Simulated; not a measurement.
**Relaxing BaCa**

The calculation used an electronic-structure code, DFT PBE, scalar-relativistic, plane waves, PAW. Settings: 420 eV cutoff, 10×10×10 k-mesh, Gaussian smearing of 0.10 eV, no spin polarisation.

What was changed in CaMg: Mg → Ba on all its sites, cell and atoms relaxed.

Input:

```yaml
crystal:
  lattice:
    - [4.5939455288, 0.0, 0.0]
    - [0.0, 4.5939455288, 0.0]
    - [0.0, 0.0, 4.5939455288]
  atoms:
    - { symbol: Ca, position: [0.0, 0.0, 0.0] }
    - { symbol: Ba, position: [0.5, 0.5, 0.5] }
basis:
  ecutwfc: 420
kpoints:
  mp_grid: { grid: [10, 10, 10] }
hamiltonian:
  xc: pbe
scf:
  occupations: { method: gaussian, width: 0.1 }
output:
  forces: true
  stress: true
  eigenvalues: true
relax:
  adjacent_minimum: "off"
  f_tol: 0.01
  max_steps: 60
  cell: { stress_tol: 0.1 }
```

F is the free energy. Steps run on the plane waves of an earlier cell, but the last one, and at times one on the way, on a freshly chosen basis, so a repeated geometry can differ a little in energy.

Steps:

| step | F − F(1) (eV) | largest force component (eV/Å) | V (Å³/atom) | P (GPa) |
| --- | --- | --- | --- | --- |
| 1 | 0.0000 | 0.000 | 48.476 | 1.10 |
| 2 | -0.0166 | 0.000 | 50.004 | 0.66 |
| 3 | -0.0274 | 0.000 | 52.524 | 0.04 |
| 4 | -0.0275 | 0.000 | 52.524 | 0.04 |

Relaxed structure:

```
CELL_PARAMETERS angstrom
4.71841 0.00000 0.00000
0.00000 4.71841 0.00000
0.00000 0.00000 4.71841
ATOMIC_POSITIONS crystal
Ca 0.00000 0.00000 0.00000
Ba 0.50000 0.50000 0.50000
```

It takes space group Pm-3m (No. 221, cubic). The conventional cell has a = 4.718 Å, b = 4.718 Å, c = 4.718 Å, α = 90.00°, β = 90.00°, γ = 90.00°. Ca (site symmetry m-3m) is surrounded by 8 Ba at 4.09 Å. Around Ba (site symmetry m-3m) lie 8 Ca at 4.09 Å.

The run converged. The run took roughly 21 core-seconds.